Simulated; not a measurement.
AlN (rock salt, Fm-3m) at seven volumes, PBE (plane waves, PAW), scaled uniformly. One row is withheld.

```csv
V (Å³/atom),P (GPa),gap on the k-mesh (eV)
7.668,28.59,5.15
7.921,?,?
8.173,8.14,4.73
8.426,0.00,4.44
8.679,-7.01,4.16
8.932,-13.04,3.90
9.185,-18.22,3.65
```

### Question
Fit the shown pressures and predict the withheld one.

### Answer
P = (3/2)B₀(x^(7/2) − x^(5/2))[1 + (3/4)(B′ − 4)(x − 1)] with x = (V₀/V)^(2/3). Least squares on the six rows gives V₀ = 8.426 Å³/atom, B₀ = 251 GPa, B′ = 4.01. At V = 7.921, x = 1.0421 and P = 17.56 GPa. The run itself gave 17.60 GPa.

### Question
Do the same for the gap.

### Answer
A parabola in y = ln(V/V₀) gives E_g = 4.44 + (-8.5)y + (-10)y² eV; at y = -0.0618 that is 4.93 eV. The run gave 5.04 eV, so one smooth curve does not hold; the edges may move to other bands or points.

This is a known high-pressure phase of the composition, computed here at zero temperature and at pressures from 28.59 down to -18.22 GPa. Symmetry was held in the PBE relaxation; whether a distortion lowers the energy is not shown.

Potentials: the earlier of the program's two PAW sets.
